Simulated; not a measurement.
## Pressure against volume in Zr2N

The structure comes from a generated guess, relaxed at this level; another structure or a mixture of phases may lie lower.

Computed with DFT PBE, scalar-relativistic, plane waves, PAW. The final run on the 3-atom cell used 420 eV, a Γ-centred 14×14×10 mesh, 0.10 eV smearing and no spin polarisation.

```cif
data_structure
_symmetry_space_group_name_H-M 'P4/mmm'
_symmetry_Int_Tables_number 123
_cell_length_a 3.2673
_cell_length_b 3.2673
_cell_length_c 4.5043
_cell_angle_alpha 90.000
_cell_angle_beta 90.000
_cell_angle_gamma 90.000
_cell_volume 48.08
loop_
_atom_site_label
_atom_site_type_symbol
_atom_site_symmetry_multiplicity
_atom_site_Wyckoff_symbol
_atom_site_fract_x
_atom_site_fract_y
_atom_site_fract_z
_atom_site_occupancy
Zr1 Zr 1 c 0.50000 0.50000 0.00000 1
Zr2 Zr 1 b 0.00000 0.00000 0.50000 1
N1 N 1 d 0.50000 0.50000 0.50000 1
```

The cell was set to several volumes, with shape and atoms relaxed at each where symmetry leaves them free. Pressure is positive in compression, and energies count from the lowest row. No row has a gap on its mesh.

```csv
row,V (Å³/atom),P (GPa),ΔE (meV/atom)
1,14.105,28.30,152.3
2,14.586,?,?
3,15.066,11.98,34.1
4,15.547,5.53,8.1
5,16.028,-0.01,0.0
6,16.509,-4.75,7.3
7,16.990,-8.80,27.8
8,17.631,-13.26,72.3
```

Task: Find B = −V·ΔP/ΔV from rows 4 and 6 and from rows 1 and 3, and from the two its slope B′ and its value B0 at zero pressure.

Result: Rows 4 and 6 give −(15.547 + 16.509)/2 × (-4.75 − (5.53))/(16.509 − 15.547) = 171.3 GPa at a mean pressure of 0.39 GPa. Rows 1 and 3 give −(14.105 + 15.066)/2 × (11.98 − (28.30))/(15.066 − 14.105) = 247.7 GPa at a mean pressure of 20.14 GPa. So B′ = (247.7 − 171.3)/(20.14 − (0.39)) = 3.87 and B0 = 171.3 − 3.87 × (0.39) = 169.8 GPa. A third-order Birch–Murnaghan fit to all the energies gives B0 = 170.1 GPa and B′ = 4.1.

Task: Estimate the pressure and energy of row 2.

Result: From row 5, V0 = 16.028 × (1 + (-0.01)/169.8) = 16.027 Å³/atom. Murnaghan's form P = (B0/B′)·[(V0/V)^B′ − 1] gives (169.8/3.87) × [(16.027/14.586)^3.87 − 1] = 19.30 GPa; the computed pressure is 19.51 GPa, so the estimate is off by -0.21 GPa. The work of compression from row 3, with the mean of the two pressures, gives ΔE = 34.1 + (19.30 + 11.98)/2 × (15.066 − 14.586)/160.2 × 1000 = 81.0 meV/atom (1 eV/Å³ = 160.2 GPa); the computed value is 81.0 meV/atom.

All volumes keep the k mesh of the relaxed cell. A later test with randomly moved atoms came back to the same energy, though modes that don't fit the test's cell weren't probed.

Wall-clock times with 3 atoms in the input, where recorded: PBE cell relaxation, 19 s; PBE fixed-volume relaxation (7 runs), 26 to 44 s each. They ran on one thread of Arm Neoverse V2. Launch command: `dft run input.yaml --threads 1 --pin off --max-ram 3072MiB --backend cpu --events-out ev --progress --plain --runs-dir out`. This isn't a like-for-like benchmark. The hosts were shared, and the program was a development build.
